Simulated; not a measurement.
HfSi (CsCl type), relaxed and computed with several functionals (plane waves, PAW).

```tsv
functional	a (Å)	ΔH_f (eV/atom)	B₀ by P(V) fit (GPa)
PBEsol	3.251	-0.32	134
r²SCAN	3.276	-0.19	129
PBE	___	___	___
```

Task: Fill in the missing entries.

Result: 
- PBE, a (Å): 3.290
- PBE, ΔH_f (eV/atom): -0.24
- PBE, B₀ by P(V) fit (GPa): 124

Constructed cells (a structure type filled with these elements, in neither database checked): HfSi, CsCl type. Unstable at this level: HfSi, CsCl type with PBEsol; HfSi, CsCl type with r²SCAN. All cells were relaxed under the symmetry of their starts (and spin orders); stability against distortions was not tested throughout. Named crystals with no word on spin ran without spin polarisation. Spin–orbit coupling is left out wherever it is not named.

Potentials: the earlier of the program's two PAW sets. The files were generated under PBE; for other functionals the program regenerates the frozen cores, and for LDA and PBEsol the local potential too.

The program is a plane-wave DFT code.

Formation energies count from the lowest solids of the elements computed at the same level, not from gases.
